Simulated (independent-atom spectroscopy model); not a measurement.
Simulated microprobe data: single-scattering Monte Carlo (8000 tracks, Dirac elastic cross sections, Joy-Luo stopping), k-ratios against notional pure-element standards, absorption on the way out, no fluorescence or Coster-Kronig feeding. H to Be give no line.

Q: At 10 keV and take-off angle 52.5° a compound of density 5.85 g/cm³ gives the k-ratios Cd Lα 0.479, Te Lα 0.493. It holds only these elements. What is its simplest formula?

A: The composition follows by iterating the matrix correction: CdTe, with mass fractions Cd 46.8 %, Te 53.2 %. The matrix corrections, mass fraction over k-ratio, are Cd 0.98, Te 1.08; the escaping fractions of the generated X-rays are Cd 0.95, Te 0.93.

Run: 0.35 s of CPU time on 1 thread of Intel(R) Xeon(R) Processor @ 2.60GHz (shared host), peak memory 0.87 GiB. The time includes the standards where they had not yet been cached.
